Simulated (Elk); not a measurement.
**Compton profiles of LaIn (Pm-3m)**

```xyz
2
Lattice="3.9541 0.0000 0.0000 0.0000 3.9541 0.0000 0.0000 0.0000 3.9541" Properties=species:S:1:pos:R:3 pbc="T T T"
La    1.9770    1.9770    1.9770
In    0.0000    0.0000    0.0000
```

Level of theory, where no other is named: PBEsol, all-electron APW+lo in Elk 11.2.3 with local patches, scalar-relativistic. k mesh 8×8×8, Fermi-Dirac smearing of 0.054 eV, RKmax 7.5. Cell and positions are as listed in the database, not relaxed. This phase needn't be the one found at ambient conditions.

The momentum density of the 30 electrons in bands (cores left out) is summed up to 8 bohr⁻¹ and integrated over planes: J(p) = ∬ ρ(p) d²p⊥, in electrons a cell per bohr⁻¹, impulse approximation, no correlation correction.

(1) What are the directional profiles (Cartesian directions)?

(2) How many electrons have |p| along the first direction under 4 bohr⁻¹?

Answers

(1) 

| p (bohr⁻¹) | J[100] | J[110] | J[111] |
| --- | --- | --- | --- |
| 0.00 | 12.114 | 11.738 | 11.680 |
| 0.25 | 11.164 | 11.271 | 11.316 |
| 0.50 | 9.515 | 9.535 | 9.595 |
| 0.75 | 6.978 | 7.066 | 6.967 |
| 1.00 | 5.138 | 5.016 | 5.117 |
| 1.25 | 3.944 | 3.990 | 3.998 |
| 1.50 | 3.140 | 3.129 | 3.088 |
| 1.75 | 2.507 | 2.509 | 2.492 |
| 2.00 | 2.004 | 2.012 | 2.020 |
| 2.25 | 1.601 | 1.588 | 1.599 |
| 2.50 | 1.227 | 1.240 | 1.241 |
| 2.75 | 0.953 | 0.952 | 0.962 |
| 3.00 | 0.729 | 0.724 | 0.715 |
| 3.25 | 0.531 | 0.536 | 0.532 |
| 3.50 | 0.394 | 0.394 | 0.394 |
| 3.75 | 0.287 | 0.283 | 0.288 |
| 4.00 | 0.203 | 0.205 | 0.202 |

(2) Twice the area under J[100] is 28.13 (the cutoff trims the planes, and the coarse grid in p adds an error of a per cent or so) of 30; the rest lies at higher momentum, in the tails that orthogonality to the cores and any tightly bound shells give, or beyond the cutoff.

Keep in mind: this read-out of Elk was held against a second program or published values on a few crystals only; momentum cutoff trims the tails of tight shells; anisotropy of a metal carries mesh noise.

Run time: the Elk run behind this (2 atoms in its input, one SCF iteration) took 2 min on one thread of Arm Neoverse V1. The command was `OMP_NUM_THREADS=1 elk`. The host was shared with other jobs.
